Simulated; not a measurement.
Input file for the program:

Input:
```yaml
crystal:
  lattice:
    - [2.9886838133, 0.0, 0.0]
    - [0.0, 2.9886838133, 0.0]
    - [0.0, 0.0, 2.9886838133]
  atoms:
    - { symbol: Ti, position: [0.0, 0.0, 0.0] }
    - { symbol: Co, position: [0.5, 0.5, 0.5] }
kpoints:
  mp_grid: { grid: [29, 29, 29] }
hamiltonian:
  xc: r2scan
  pseudopotentials: { kind: paw }
magnetization: { spin_polarized: true }
scf:
  occupations: { method: fermi_dirac, width: 0.1 }
elastic: { mode: relaxed_ion, stencil: two_point, amplitude: 0.005, f_tol: 0.0005 }
```

Output (shortened):

```
Pseudopotential: Ti, paw, valence charge 12
Pseudopotential: Co, paw, valence charge 17
Functional definition: r2SCAN
a single point of the input's cell can leave the moments in the input for a lower state (scf.lower_state_search) …
Crystal: 2 atoms, lattice volume = 26.696 Å³
Basis set: ecut = 500 eV, 691 PW (Γ), exchange–correlation on 96×96×96 points (64 copies of the dense FFT grid, shifted against one another)
Bands: 20, of which v1, the nominal top of the filled ones, is band 15 counted from 1 (14 counted from 0)
Symmetry: 48 space group operations
Space group: Pm-3m (ITA 221), of the structure as read, at distance tolerance 3.0e-5 Å
k-points: 680 of 24389
SCF 1 converged in 14 iterations: F = -7636.778170 eV  dr2 = 1.39e-8
a single point of the input's cell can leave the moments in the input for a lower state (scf.lower_state_search) …
Crystal: 2 atoms, lattice volume = 26.696 Å³
Stability of the state it starts from, as read at its close in the collinear treatment (another_mixer)
This step starts from the density that it was given
SCF 2 converged in 14 iterations: F = -7636.778170 eV  dr2 = 2.77e-14
Crystal: 2 atoms, lattice volume = 26.696 Å³
SCF 3 converged in 3 iterations: F = -7636.778170 eV  dr2 = 3.31e-15
Crystal: 2 atoms, lattice volume = 26.562 Å³
Symmetry: 16 space group operations
k-points: 1800 of 24389
SCF 4 converged in 17 iterations: F = -7636.777715 eV  dr2 = 1.06e-14
Crystal: 2 atoms, lattice volume = 26.829 Å³
SCF 5 converged in 14 iterations: F = -7636.777477 eV  dr2 = 2.06e-15
Crystal: 2 atoms, lattice volume = 26.695 Å³
Symmetry: 8 space group operations
k-points: 3375 of 24389
SCF 6 converged in 15 iterations: F = -7636.777982 eV  dr2 = 5.87e-15
Crystal: 2 atoms, lattice volume = 26.695 Å³
SCF 7 converged in 13 iterations: F = -7636.777982 eV  dr2 = 4.67e-15
SCF converged after 3 iterations
Stability not checked (another_mixer)
Magnetization: 0.8942 μB (14.9471 up, 14.0529 down)
Absolute magnetization: 1.9134 μB (∫|ρ↑−ρ↓|, with the PAW one-centre terms)
Spin contamination: 0.3082 ħ² per cell (⟨S²⟩ above its minimum at these occupations)
Per-site moments (μB) at R_I (Å): [(-0.25902902049461274, 1.0676638938063239), (1.3972659117768957, 1.0676638938063239)]
Free energy (F): -7636.778170 eV
Harris-Foulkes:  -7636.778170 eV  (|F-HF|=2.73e-12)
Internal energy: -7636.737982 eV  (E = F + TS)
E sigma→0 (E₀):  -7636.758076 eV
Entropy (-TS):   -0.040189 eV (-20.094 meV/atom)
Fermi energy:    16.543008 eV
--- Per-component energies (eV) ---
  E_band       = -444.492948
  E_kinetic    = 729.260231
  E_local      = -3886.297021  (includes V_loc(G=0)·N_el)
  E_nonlocal   = 461.000300
  E_hartree    = 1639.811917
  E_xc         = -251.749409
  E_vxc        = -364.595401  (∫ρ·V_xc dr)
  E_paw        = -2580.395134  (= ΣΔE_a)
  E_vpaw       = -687.521703  (= ΣTr[D̂ρ^β])
  E_aug_tail   = 0.000127  (compensation charges beyond the density's cutoff)
  E_vtau       = 24.036681  (kinetic-family band-sum trace: ∫τ·v_τ [+ j·A + Jᵃ·Aᵃ] dr)
  E_ewald      = -3747.820330
  E_core_change = -0.548663  (= ΣΔE_core)
  E_smearing   = -0.040189  (= −TS)
  E_closure    = 0.000000  (closes the sum)
  Σ components = -7636.778170   (vs F -7636.778170, Δ=0.00e0)
--- Forces (eV/Å), atoms counted from 1 ---
  atom   1  Ti     0.00000000     0.00000000     0.00000000
  atom   2  Co     0.00000000     0.00000000     0.00000000
  max |Σ_I F_I| component: 0.0 eV/Å
--- Stress (GPa, compression-positive) ---
       -0.149071       0.000000       0.000000
        0.000000      -0.149071       0.000000
        0.000000       0.000000      -0.149071
  P = ⅓ Tr σ = -0.1491 GPa (-1.491 kbar)
--- Band table (eV; the first three rows and the last of 1360) ---
  k-point 0 ↑: bands = ["-83.3769", "-45.1765", "-45.1765", "-45.1765", "-42.7879", "-17.8290", "-17.8290", "-17.8290", "8.5562", "11.8157", "11.8157", "14.1944", "14.1944", "14.1944", "17.0960", "17.0960", "19.4573", "19.4573", "19.4573", "25.7533"]
  k-point 1 ↑: bands = ["-83.3769", "-45.1768", "-45.1764", "-45.1764", "-42.7875", "-17.8326", "-17.8288", "-17.8288", "8.5807", "11.8237", "11.8258", "14.1922", "14.1922", "14.1977", "17.0878", "17.0995", "19.4229", "19.4229", "19.4531", "25.6248"]
  k-point 2 ↑: bands = ["-83.3768", "-45.1779", "-45.1764", "-45.1764", "-42.7861", "-17.8432", "-17.8280", "-17.8280", "8.6539", "11.8475", "11.8557", "14.1859", "14.1859", "14.2074", "17.0635", "17.1089", "19.3244", "19.3244", "19.4409", "25.2709"]
  k-point 679 ↓: bands = ["-81.0857", "-42.9901", "-42.9673", "-42.9673", "-42.9673", "-18.3563", "-18.3563", "-18.3563", "13.9651", "13.9873", "13.9873", "14.1995", "14.2023", "14.2023", "17.6593", "17.6593", "19.7904", "19.7904", "24.2148", "24.7847"]
--- Elastic constants: 2 strain directions × 2 members + reference (group order 48) ---
  dense FFT box of the reference and of every strained cell: 24×24×24
  strains applied: 11, 23; error gains: componentwise 1.00 (the most a stress slope's error grows in a printed constant), spectral 1.73 (1 for all six strains …
  C = ∂σ_k/∂η_j (tension-positive GPa; Voigt order 11 22 33 23 13 12):
       275.427    102.386    102.386      0.000      0.000      0.000
       102.386    275.427    102.386      0.000      0.000      0.000
       102.386    102.386    275.427      0.000      0.000      0.000
         0.000      0.000      0.000     90.021      0.000      0.000
         0.000      0.000      0.000      0.000     90.021      0.000
         0.000      0.000      0.000      0.000      0.000     90.021
  reference stress σ⁰ (GPa):      0.149      0.149      0.149      0.000      0.000      0.000
  moduli (Voigt/Reuss/Hill, GPa): K = 160.07/160.07/160.07   G = 88.62/88.59/88.60   E = 224.41   ν = 0.266
  mechanically stable: yes (min eigenvalue of sym C = 90.02 GPa)
  strain η (Voigt 11):  stress-route row diagonal C_11 = 275.43 GPa, energy-path curvature d²(F+E_count+ΔE)/dδ²/Ω₀ = 275.43 GPa
         δ    σ_11 (GPa)             F (eV)   n_scf  n_hpsi   n_pw
    -5.000e-3      -1.2463       -7636.7777148      17  2447075    699   relax 0 steps, max|allowed force component| 0.0 eV/Å
     5.000e-3       1.5080       -7636.7774774      14  2122554    711   relax 0 steps, max|allowed force component| 0.0 eV/Å
  strain η (Voigt 23):  stress-route row diagonal C_44 = 90.02 GPa, energy-path curvature d²(F+E_count+ΔE)/dδ²/Ω₀ = 89.95 GPa
         δ    σ_23 (GPa)             F (eV)   n_scf  n_hpsi   n_pw
    -5.000e-3      -0.4501       -7636.7779823      15  4040738    705   relax 0 steps, max|allowed force component| 0.0 eV/Å
     5.000e-3       0.4501       -7636.7779823      13  4205760    705   relax 0 steps, max|allowed force component| 0.0 eV/Å
```

Cost: very roughly 16 core-minutes on shared cores.

The cell was relaxed with r²SCAN under the symmetry of its start, Pm-3m. The run started spin-polarised, from site moments left out of the input above, and ended ferrimagnetic. This state was chosen from 4 collinear starts compared on coarse meshes (ties went to the first, and starts can fall back to one state), not a proven ground state. Other orbital occupations within this spin state were not tried. For itinerant 3d metals, meta-GGAs of the SCAN family and hybrids are commonly reported to give too large moments. As this level gives no gap, shear constants depend on the k-mesh and smearing (Fermi–Dirac, 0.1 eV here).

Potentials: the later of the program's two PAW sets.

The program is a plane-wave DFT code.
